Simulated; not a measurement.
# From formation energies to a reaction energy: Cd3InO

Computed with an electronic-structure code, DFT PBE, scalar-relativistic, plane waves, PAW. All cells share a 420 eV cutoff and Γ-centred k meshes spaced at most about 0.3 Å⁻¹ (about 0.25 or finer for metals, 2π included). No spin polarisation.

Energies over the elements count from the elements' standard structures at the same level (O₂ as a molecule), with no fitted energy shifts.

All energies are static (0 K, no zero-point motion).

A trial structure of Cd3InO (reached from: Pr3InO type (Pm-3m); relaxed: space group Pm-3m (No. 221), a = 4.724 Å) has a formation energy of -0.133 eV/atom. At its composition the lowest mixture among the elements and 10 reference phases computed alike (others may be missing) consists of these:

```json
{"phase": "Cd (solid)", "source": "element", "ΔE_f (eV/atom)": "-0.006"}
{"phase": "In (solid)", "source": "element", "ΔE_f (eV/atom)": "-0.002"}
{"phase": "In2O3 (Ia-3)", "source": "Materials Project", "ΔE_f (eV/atom)": "-1.556"}
```

The lowest database cells of Cd (-0.006) and In (-0.002) lie slightly below the reference, hence the non-zero entries.

Question: Write the balanced decomposition and find its energy per atom, per formula unit and per mole of formula units.

Answer: Balancing Cd, In and O gives 3 Cd3InO → 9 Cd + In + In2O3. The left side holds 15 atoms, and the products take 9/15 (Cd), 1/15 (In) and 5/15 (In2O3) of them. The mixture therefore lies at 9/15 × (-0.006) + 1/15 × (-0.002) + 5/15 × (-1.556) = -0.522 eV/atom. The reaction energy is -0.522 − (-0.133) = -0.389 eV/atom. Times 5 atoms that is -1.945 eV per Cd3InO, and times 96.485 it is -188 kJ per mole of Cd3InO. Decomposition is downhill, so the trial structure is unstable against this mixture.
